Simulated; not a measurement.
YGe2P4:
```
CELL_PARAMETERS angstrom
      3.76843     0.00000     0.00000
     -1.88422     3.26356     0.00000
      0.00000     0.00000    46.00000
ATOMIC_POSITIONS crystal
  P  0.33333 0.66667 0.39101
  Ge 0.66667 0.33333 0.41329
  P  0.66667 0.33333 0.46343
  Y  0.00000 0.00000 0.50000
  P  0.33333 0.66667 0.53657
  Ge 0.33333 0.66667 0.58671
  P  0.66667 0.33333 0.60899
```
Free-standing layer in the xy plane with vacuum along z and no interaction between images.

Relaxed with PBE.

Q: All from PBE (plane waves, PAW), unless another level is named. Give the dynamical stability at Γ.

A: no clearly imaginary mode.

Q: What about the highest zone-centre frequency?

A: 410 cm⁻¹.

Space group P-3m1 (MA2Z4 (octahedral core, outer Z over the far inner Z)-type). The layer was typed in or built on a layer type; whether it exists free-standing was not checked. The cell was relaxed with PBE under the symmetry of its start. The workflow began spin-polarised and lost its moments. As this level gives no gap, phonon frequencies hold no LO–TO term and depend on the k-mesh and smearing (Fermi–Dirac, 0.1 eV here).

Potentials: the later of the program's two PAW sets.
